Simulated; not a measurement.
The relaxed structure here is a generated cell of Pd: the first start was made by placing the elements on the sites of a structure type, and the end was not matched to a known phase here, so it may be hypothetical. Known forms of Pd include space group No. 225.

A relaxed structure of Pd. Level of theory: r2SCAN (plane waves to 500 eV, PAW, scalar-relativistic).

```cif
data_Pd2
_chemical_formula_sum 'Pd2'
_space_group_name_H-M_alt 'P 1'
_space_group_IT_number 1
_cell_length_a 5.10903
_cell_length_b 5.10903
_cell_length_c 5.10903
_cell_angle_alpha 30.897
_cell_angle_beta 30.897
_cell_angle_gamma 30.897
loop_
_space_group_symop_operation_xyz
  'x, y, z'
loop_
_atom_site_label
_atom_site_type_symbol
_atom_site_fract_x
_atom_site_fract_y
_atom_site_fract_z
_atom_site_occupancy
Pd1 Pd 0.08802 0.08802 0.08802 1
Pd2 Pd 0.91198 0.91198 0.91198 1
```

### Question
Determine the symmetry and give the standard cell with its independent sites.

### Answer
Space group R-3m, hexagonal axes (No. 166); a = 2.722 Å, b = 2.722 Å, c = 14.584 Å, α = 90.00°, β = 90.00°, γ = 120.00°

```
atom  site  symmetry       x       y       z
----  ----  --------  ------  ------  ------
Pd      6c        3m  0.0000  0.0000  0.0880
```

### Question
Give the shortest distances between elements (the closest pairs, up to four, under 3.6 Å).

### Answer
Pd–Pd 2.57 Å.

| Item | Result |
|---|---|
| Volume per atom | 15.59 Å³ |
| Density | 11.33 g/cm³ |
| Band gap | zero (metallic) |
| Density of states at the Fermi level | about 1.7 states/eV/atom (0.05 eV Fermi–Dirac broadening, 20×20×20 k-mesh) |

The run was done without spin polarisation, so a magnetic state was not tried.

The run could not lose the symmetry of its start, so the end can be a saddle point.
